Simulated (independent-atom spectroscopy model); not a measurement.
## X-ray reflectivity of MoSe₂ / MgF₂ / InP / GaAs / SrTiO₃

Calculated: specular X-ray reflectivity by Parratt recursion with Névot-Croce roughness and Henke factors; no beam divergence or background; θ is the grazing angle of incidence, not 2θ. Photon energy 6930.3 eV; layers from the top.

```
 layer  density (g/cm³)  thickness (nm)  roughness of its top (nm)
 MoSe₂             6.62              23                       0.49
  MgF₂             3.14            25.7                       0.92
   InP             4.45            1.64                       0.55
  GaAs             4.63              11                       0.46
SrTiO₃             5.12       substrate                       0.78
```

(θ (°), log₁₀ R): (0.070, -0.01), (0.090, -0.01), (0.110, -0.02), (0.130, -0.02), (0.150, -0.02), (0.170, -0.02), (0.190, -0.03), (0.210, -0.03), (0.230, -0.04), (0.250, -0.04), (0.270, -0.05), (0.290, -0.06), (0.310, -0.07), (0.330, -0.08), (0.350, -0.10), (0.370, -0.13), (0.390, -0.19), (0.410, -0.31), (0.430, -0.56), (0.450, -1.16), (0.470, -1.18), (0.490, -1.06), (0.510, -1.16), (0.530, -1.13), (0.550, -1.22), (0.570, -1.61), (0.590, -2.16), (0.610, -1.99), (0.630, -1.88), (0.650, -1.83), (0.670, -1.75), (0.690, -1.78), (0.710, -1.91), (0.730, -2.06), (0.750, -2.24), (0.770, -2.62), (0.790, -2.82), (0.810, -2.43), (0.830, -2.29), (0.850, -2.37), (0.870, -2.45), (0.890, -2.38), (0.910, -2.39), (0.930, -2.59), (0.950, -2.97), (0.970, -3.15), (0.990, -3.04), (1.010, -2.97), (1.030, -2.89), (1.050, -2.83), (1.070, -2.84), (1.090, -2.90), (1.110, -2.93), (1.130, -2.98), (1.150, -3.18), (1.170, -3.58), (1.190, -3.56), (1.210, -3.28), (1.230, -3.24), (1.250, -3.36)

The reflectivity stays below one half from 0.41° on. Away from its ends the grid shows 7 minima deeper than 0.02 in log₁₀ R, and log₁₀ R is -3.4 at 1.25°.
